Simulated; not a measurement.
# Which starts lead to the lowest DyAg cell?

All numbers below come from DFT PBE, scalar-relativistic, plane waves, PAW, and for the lanthanide a 4f-in-core norm-conserving potential. The screen uses 630 eV, coarse Γ-centred meshes (up to 0.6 Å⁻¹ on the start cell), Gaussian smearing of 0.2 eV, tolerances of 0.08 eV/Å and 0.8 GPa and 16 steps at most, with the symmetry of each start kept. No spin polarisation. Energies are free energies per atom, good to about 0.1 eV/atom between metallic cells, end volumes are rough, and groups of ends are read at 0.1 Å.

The candidates are structure types from databases with the species swapped and random cells on Wyckoff sites, with guessed sizes.

| # | made from | sites | V start (Å³/atom) |
| --- | --- | --- | --- |
| 1 | random sites (P4mm) | Dy 1a; Ag 1a | 26.2 |
| 2 | TiO cell (P-62m) | Dy 3f; Ag 2d, 1a | 20.4 |
| 3 | random sites (Cmmm) | Dy 2c; Ag 2b | 23.6 |
| 4 | CeMg cell (P-3m1) | Dy 2d; Ag 2d | 23.8 |
| 5 | CdS cell (F-43m) | Dy 4a; Ag 4d | 24.7 |
| 6 | GdO cell (F-43m) | Dy 4a; Ag 4c | 24.8 |
| 7 | random sites (I4_1/amd) | Dy 4a; Ag 4b | 25.7 |
| 8 | random sites (Fd-3m) | Dy 8a; Ag 8b | 24.1 |
| 9 | random sites (Fm-3m) | Dy 4b; Ag 4a | 23.6 |
| 10 | ScCo cell (Pm-3m) | Dy 1b; Ag 1a | 24.8 |
| 11 | random sites (Cmmm) | Dy 2a; Ag 2c | 27.0 |
| 12 | random sites (P4mm) | Dy 1b; Ag 1a | 22.2 |
| 13 | NaS cell (P6_3/mmc) | Dy 2a, 2c; Ag 4f | 22.9 |
| 14 | random sites (P4mm) | Dy 1a; Ag 1b | 27.0 |
| 15 | EuAs cell (P-6m2) | Dy 1b, 1c; Ag 2i | 24.3 |
| 16 | random sites (P4/mmm) | Dy 1d; Ag 1a | 23.9 |
| 17 | TiH cell (P4_2/mmc) | Dy 2c; Ag 2e | 20.8 |
| 18 | random sites (P6/mmm) | Dy 1a, 1b; Ag 2d | 26.7 |
| 19 | random sites (R-3m) | Dy 3b; Ag 3a | 26.6 |
| 20 | EuPb cell (P4/mmm) | Dy 1a; Ag 1d | 24.2 |
| 21 | LiPt cell (P-6m2) | Dy 1b; Ag 1e | 23.0 |
| 22 | random sites (P4/mmm) | Dy 1c; Ag 1b | 24.3 |
| 23 | random sites (P6/mmm) | Dy 1a; Ag 1b | 28.0 |
| 24 | SnAs cell (Fm-3m) | Dy 4a; Ag 4b | 20.4 |
| 25 | HoIn cell (Pm-3m) | Dy 1a; Ag 1b | 24.7 |
| 26 | random sites (Fd-3m) | Dy 8b; Ag 8a | 22.1 |
| 27 | random sites (P6mm) | Dy 1a; Ag 1a | 25.7 |

Question: Which candidates end lowest after the short relaxation, and how do the others rank?

Answer: The lowest end has space group Pm-3m (No. 221) and 23.9 Å³/atom; candidates 10, 12, 14, 16, 19, 20, 22 and 25 all fall into it. Stopped early on the way there: 11. The lowest start before relaxing, candidate 25, is one of them. 1 other end lies within 0.1 eV/atom of it, so the top isn't resolved yet.

```tsv
#	E start (eV/atom)	E end (eV/atom)	end group	V end (Å³/atom)	finished	same end as
25	0.01	0.00	Pm-3m	23.9	yes	-
10	0.01	0.00	Pm-3m	23.9	yes	25
19	0.27	0.00	Pm-3m	23.7	yes	25
20	0.02	0.01	Pm-3m	23.9	yes	25
16	0.06	0.01	Pm-3m	23.9	yes	25
12	0.61	0.01	Pm-3m	23.8	yes	25
22	0.34	0.01	P4/mmm	23.9	yes	25
14	0.61	0.01	P4/mmm	23.7	yes	25
11	0.48	0.02	P4/mmm	23.8	stopped early	25
13	0.75	0.08	P6_3/mmc	24.6	yes	-
21	0.35	0.23	P-6m2	26.0	yes	-
8	0.30	0.27	Fd-3m	22.0	yes	-
26	0.27	0.27	Fd-3m	22.1	yes	8
7	0.36	0.27	I4_1/amd	22.1	yes	-
24	0.75	0.27	Fm-3m	26.9	yes	-
9	0.37	0.27	Fm-3m	27.2	yes	24
15	0.35	0.28	P6_3/mmc	27.2	yes	-
4	0.59	0.39	P-3m1	24.7	yes	-
2	1.35	0.49	P-62m	29.8	yes	-
17	2.60	0.65	P4_2/mmc	27.3	stopped early	-
27	0.87	0.78	P6/mmm	25.7	yes	-
3	2.44	0.78	P6/mmm	26.2	yes	27
23	5.13	0.78	P6/mmm	26.2	yes	27
6	1.46	0.82	F-43m	35.0	yes	-
5	1.48	0.82	F-43m	35.0	yes	6
18	1.68	0.99	P6/mmm	33.7	yes	-
1	2.51	1.00	P4/mmm	27.7	yes	-
```

Energies count from the lowest end; groups are read at 0.1 Å. Cells stopped early, at the step cap or the time limit, are upper bounds. Ends are matched loosely, so a merged end can be a slightly distorted copy, and ends listed apart can be strained forms of one structure.

The runs shown took about 6.7 CPU minutes on AMD EPYC 9R45 96-Core Processor (Zen 5), a shared host. Some structure types and database cells were kept out of the candidates from the start, so a known form may be missing.

The lanthanide is trivalent by construction, without f bands, f moments or other valences.
